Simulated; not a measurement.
### Question
SiMo3 (A15 (Cr3Si type), Pm-3n) is relaxed with PBEsol (plane waves, PAW). What lattice parameters of the conventional cell result?

### Answer
a = 4.860 Å.

### Question
Is it a metal or does it have a gap at this level?

### Answer
No gap at this level.

The cell was relaxed with PBEsol under the symmetry of its start; of distortions, only those at the zone centre were tested. The run is not spin-polarised. Spin–orbit coupling is left out wherever it is not named.

Potentials: the later of the program's two PAW sets.
